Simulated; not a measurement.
MgSiN2 in space group Pna2_1 (No. 33; N on 4a, N on 4a, Si on 4a, Mg on 4a) under volume change, PBEsol (plane waves, PAW), shape and atoms relaxed at each volume.

| V (Å³/atom) | E − E(relaxed) (meV/atom) | P (GPa) | gap on the k-mesh (eV) |
|---|---|---|---|
| 9.698 | 55.5 | 19.97 | 4.92 |
| 10.018 | [?] | [?] | [?] |
| 10.337 | [?] | [?] | [?] |
| 10.657 | 0.0 | 0.00 | 4.06 |
| 10.977 | 5.0 | -4.95 | 3.80 |
| 11.297 | 19.3 | -9.20 | 3.54 |
| 11.616 | 41.4 | -12.86 | 3.30 |

Question: Complete the blanks.

Answer: 
- 10.337, E − E(relaxed) (meV/atom): 5.6
- 10.337, P (GPa): 5.73
- 10.337, gap on the k-mesh (eV): 4.33
- 10.018, E − E(relaxed) (meV/atom): 23.5
- 10.018, P (GPa): 12.36
- 10.018, gap on the k-mesh (eV): 4.62

Question: What does a third-order Birch–Murnaghan fit give for V₀, B₀ and B′?

Answer: V₀ = 10.66 Å³/atom, B₀ = 177 GPa, B′ = 3.9.

Question: How does the gap respond to pressure near equilibrium?

Answer: dE_g/d ln V ≈ -8.9 eV, so dE_g/dP = −(dE_g/d ln V)/B₀ ≈ 51 meV/GPa (for the gap sampled on this mesh).

Symmetry was held in the PBEsol relaxation; of distortions, only those at the zone centre were tested.

Potentials: the later of the program's two PAW sets.
